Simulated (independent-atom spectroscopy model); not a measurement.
**X-ray fluorescence of FeCuSO**

Material: FeCuSO, density 4.404 g/cm³ (from a cell in the Crystallography Open Database). Calculated with the Sherman equation for a thick sample under monochromatic light: primary fluorescence only, ideal detector. Only a fixed set of main lines is modelled (Kα, Kβ; from Sc Lℓ, Lη, Lα, Lβ1-4,6,15, Lγ1-3; from Gd Mα and Mβ, which are rough), and Siegbahn partners within 80 eV are merged at their weighted mean. Lines under 1 keV or 0.3 % are left out.

Conditions: 20.216 keV photons, incidence 60°, take-off 40° from the surface.

```tsv
energy (keV)	assignment	relative intensity	depth (μm)
6.400	Fe Kα1,2	72.1	13
7.058	Fe Kβ1,3	12.1	16
8.041	Cu Kα1,2	100.0	9.4
8.905	Cu Kβ1,3	17.0	12
```

The depth is the 1/e sampling depth of each line in this geometry.

No peak is listed for S, O: its lines are not excited, lie outside the range or fall under the cut.
